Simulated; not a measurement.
MoAs₄Si₂:
```
CELL_PARAMETERS angstrom
      3.61755     0.00000     0.00000
     -1.80878     3.13289     0.00000
      0.00000     0.00000    46.00000
ATOMIC_POSITIONS crystal
  As 0.33333 0.66667 0.39211
  Si 0.66667 0.33333 0.41633
  As 0.66667 0.33333 0.46751
  Mo 0.00000 0.00000 0.50000
  As 0.66667 0.33333 0.53249
  Si 0.66667 0.33333 0.58367
  As 0.33333 0.66667 0.60789
```
Free-standing layer in the xy plane with vacuum along z and no interaction between images.

Relaxed with PBE. Special points in fractions of this cell's reciprocal vectors: Γ (0.000, 0.000, 0.000); M (0.500, 0.000, 0.000); K (0.333, 0.333, 0.000).

List the band energies nearest the valence-band maximum at these points for the unnamed program at the PBE with spin–orbit coupling level (PAW).

In eV from the valence-band maximum; about four levels below and three above (degenerate sets whole), none deeper than 8.9 eV; points with the same levels are listed once.

```
k                    below                above
-  -----------------------  -------------------
Γ  -0.68 -0.68 -0.27 -0.27  2.28 2.28 2.29 2.29
M  -0.94 -0.94 -0.72 -0.72  1.20 1.20 1.26 1.26
K   -1.84 -1.83 -0.18 0.00       0.50 0.52 0.86
```

Space group P-6m2 (MA2Z4 (prismatic core, outer Z over the empty site)-type). The layer was typed in or built on a layer type; whether it exists free-standing was not checked. Symmetry was held in the PBE relaxation; its stability against distortions is not shown here. No spin polarisation was allowed.

Potentials: the earlier of the program's two PAW sets.
